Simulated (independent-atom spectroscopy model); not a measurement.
Simulated: angle-resolved photoelectron peak ratio of a uniform film on a substrate, with effective attenuation lengths from TPP-2M inelastic mean free paths (nominal band gaps) corrected for elastic scattering by the single-scattering albedo, Dirac-Hartree-Slater cross sections, magic-angle geometry in the dipole approximation. Angles are from the surface normal. Film Si₃N₄ (2.83 g/cm³) on Al₂O₃ (3.95 g/cm³), photon energy 1486.7 eV, peaks N 1s (film) and O 1s (substrate).

Attenuation lengths: 2.34 nm for the film peak in the film, 2.10 nm for the substrate peak in the film and 2.06 nm in the substrate.

Q: The model is R = R∞·[1 − exp(−d/(L_f cos θ))]/exp(−d/(L_s cos θ)), with L_f and L_s the lengths of the film and substrate peaks in the film, and R∞ = 0.4874 the ratio of the two bulk signals. How thick is the film?

```
emission angle (°)  film/substrate ratio
                 0                 0.566
                10                 0.579
                20                 0.621
                30                 0.705
                40                 0.859
                45                 0.984
                50                  1.16
                55                  1.44
```

A: d = 1.7 nm. At normal emission 1 − exp(−d/L_f) = 0.516 and exp(−d/L_s) = 0.445, which gives R ≈ 0.566.
